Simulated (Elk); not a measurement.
**Doping LuSi$_{2}$Os$_{2}$ through the nuclear charge of Os**

The nuclei carry fractional charges, and the cell as many electrons: an alchemical model of alloying.

The cell is held:

```
cell (Å)
  -2.0598 2.0598 4.7867
  2.0598 -2.0598 4.7867
  2.0598 2.0598 -4.7867
atom  nuclear charge  fractional position
  1  71.00  0.0000 0.0000 0.0000
  2  14.00  0.3750 0.3750 0.0000
  3  14.00  0.6250 0.6250 0.0000
  4  76.00  0.7500 0.2500 0.5000
  5  76.00  0.2500 0.7500 0.5000
```

The cell is entry 1538244 of the Crystallography Open Database, unrelaxed; the entry departs somewhat from later or room-temperature determinations.

Level of theory: DFT with LDA, scalar-relativistic, in Elk 11.2.3 (with local patches); a Γ-centred 9×9×9 k mesh, Fermi–Dirac smearing of 0.054 eV, R·Kmax = 7.5, lmax = 8, sphere radii Lu 2.39, Si 1.88, Os 2.39 bohr, no spin polarisation. all-electron APW+lo with Dirac cores.

Spin–orbit coupling is left out of the bands (the Dirac cores keep it), which matters for the heavy atoms. Elk's basis wasn't converged run by run.

Atoms 4, 5 change charge, and the electrons follow. A fractional atom takes the basis of the next heavier element. The Lu 4d5/2 level counts as depth below the Fermi level (valence top where gapped). N(EF) comes from the interpolated density of states, gaps from the mesh and a band path.

```tsv
charges	gap (eV)	N(EF), interpolated DOS (states/eV/atom)	sphere electrons − Z, atom 4	interstitial electrons	Lu 4d5/2 (eV)
75.70 (Re–Os)	0.00	0.68	-1.947	11.271	182.33
75.95 (Re–Os)	0.00	0.61	-1.911	11.226	182.36
76.00 (Os)	0.00	0.59	-1.904	11.217	182.37
76.49 (Os–Ir)	0.00	0.33	-1.837	11.131	182.54
host + 0.98 e on a uniform background	0.00	0.36	?	11.727	182.81
```

Task: What belongs in the row "host + 0.98 e on a uniform background", column "sphere electrons − Z, atom 4"?

Result: -1.769.

Task: One more run of the series gave gap (eV) = 0.00, N(EF), interpolated DOS (states/eV/atom) = 0.43, sphere electrons − Z, atom 4 = -1.860, interstitial electrons = 11.159, Lu 4d5/2 (eV) = 182.41. Which charges did it have?

Result: 76.30 (Os–Ir). This is the case that was computed; others weren't tested.

Task: Test the rigid-band picture on the row 75.95 (Re–Os).

Result: It removes 0.10 electrons a cell. With a mean N(EF) of 3.00 states/eV a cell, rigid bands would move the Fermi level by -0.03 eV. The Lu 4d5/2 level deepens by -0.01 eV. The two needn't agree, since the added charge also shifts the potential at the watched atom.

Cost: 6 timed runs behind this (inputs of 5 atoms) took 3 to 3.8 min of wall time each (median 3.6 min), on 2 threads of Arm Neoverse N1. Launch command: `OMP_NUM_THREADS=2 elk`. The machines were shared, so the times are rough.
